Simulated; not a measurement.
Si (Ia-3), relaxed with PBE (plane waves, PAW): a = b = c = 6.660 Å, α = β = γ = 90.00°.

B₀ by P(V) fit (GPa): 84.1

Problem. The same phase is relaxed and computed with PBEsol in the same code. What are the cell and these values now?

Solution. a = 6.6033 Å, b = 6.6033 Å, c = 6.6033 Å, α = 90.00°, β = 90.00°, γ = 90.00°.

B₀ by P(V) fit (GPa): 89.9

Not the usual ambient phase: Si, Ia-3 (Si on 16c). All cells were relaxed under the symmetry of their starts (and spin orders); stability against distortions was not tested throughout.

Potentials: the later of the program's two PAW sets.

The program is a plane-wave DFT code.
